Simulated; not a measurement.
LaB:
```xyz
2
Lattice="0.0000 2.7874 2.7874 2.7874 0.0000 2.7874 2.7874 2.7874 0.0000" Properties=species:S:1:pos:R:3 pbc="T T T"
La     0.0000     0.0000     0.0000
B      2.7874     2.7874     2.7874
```

Relaxed with PBEsol. Special points in fractions of this cell's reciprocal vectors: Γ (0.000, 0.000, 0.000); X (0.500, 0.000, 0.500); U (0.625, 0.250, 0.625); K (0.375, 0.375, 0.750); L (0.500, 0.500, 0.500); W (0.500, 0.250, 0.750).

**Question.** List the band energies nearest the Fermi level at these points for the unnamed program at the PBEsol level (PAW).

**Answer.** In eV from the Fermi level; about four levels below and three above (degenerate sets whole), none deeper than 8.9 eV; points with the same levels are listed once.

| k | below | above |
|---|---|---|
| Γ | -6.41 | 1.15 1.15 1.15 |
| X | -5.86 -0.30 | 0.88 1.26 1.26 |
| U | -5.21 -0.71 | 0.26 0.45 1.74 |
| L | -3.61 -2.56 -0.88 -0.88 | 2.71 2.99 2.99 |
| W | -5.10 -0.70 | 0.15 0.15 2.54 2.54 |

Space group Fm-3m (rock salt). The start of the workflow was typed in or built on a structure type; neither database checked (COD, Materials Project) lists it. Whether it is the stable phase at ambient conditions was not checked. Symmetry was held in the PBEsol relaxation. At this level the phase is mechanically unstable. Its formation energy is positive at this level, so the cell may be metastable or incomplete. Scalar-relativistic: spin–orbit coupling is off unless named, which matters more the heavier the elements.

Potentials: the earlier of the program's two PAW sets. The files were generated under PBE; for other functionals the program regenerates the frozen cores, and for LDA and PBEsol the local potential too.
